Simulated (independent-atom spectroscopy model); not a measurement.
Simulated ion backscattering from a thin film (Rutherford cross sections with L'Ecuyer screening, mean atomic weights, no energy loss or resonances); ideal resolution, and atoms about as light as the ion give no peak. Conditions: 2 MeV ⁴He ions, scattering angle 170°.

Question: Every element of the compound shows at least one peak. Which elements are present, and in what ratio?

```
energy (keV)  relative intensity
        1434                23.5
        1607               100.0
```

In this model the signal per atom, relative to the largest, is 0.470 for the peak at 1434, 1.00 for the peak at 1607.

Answer: TiGe₂. Assignments: 1434 Ti, 1607 Ge. Intensity over signal per atom gives Ti 23.5/0.470 ≈ 50, Ge 100.0/1.00 ≈ 100, in the ratio 1 : 2.
